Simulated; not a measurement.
Question: Each is relaxed and computed with DFT-r²SCAN with PAW potentials. Which is the only one with a gap?
(A) SiB2Mo5, I4/mcm (Si on 4a, B on 8h, Mo on 4c, Mo on 16l)
(B) NaMoO2, C2/m (Na on 2d, Mo on 2a, O on 4i)
(C) Ge2Mo, Pnma (Ge on 4c, Ge on 4c, Mo on 4c)
(D) GeMo, rock salt

Answer: B, NaMoO2, C2/m (Na on 2d, Mo on 2a, O on 4i). NaMoO2: gap 1.16 eV (direct); Ge2Mo: metal; SiB2Mo5: metal; GeMo: metal. Spin orders computed, not proven ground states: NaMoO2, C2/m (Na on 2d, Mo on 2a, O on 4i) antiferromagnetic. Constructed cells (a structure type filled with these elements, in neither database checked): GeMo, rock salt. Standing as an ambient phase not checked: NaMoO2, C2/m (Na on 2d, Mo on 2a, O on 4i); Ge2Mo, Pnma (Ge on 4c, Ge on 4c, Mo on 4c); SiB2Mo5, I4/mcm (Si on 4a, B on 8h, Mo on 4c, Mo on 16l). Unstable at this level: GeMo, rock salt. All cells were relaxed under the symmetry of their starts (and spin orders); stability against distortions was not tested throughout. Rows with no word on spin ran without spin polarisation. No Hubbard U is applied. Scalar-relativistic: spin–orbit coupling is off unless named, which matters more the heavier the elements.

Potentials: the later of the program's two PAW sets.
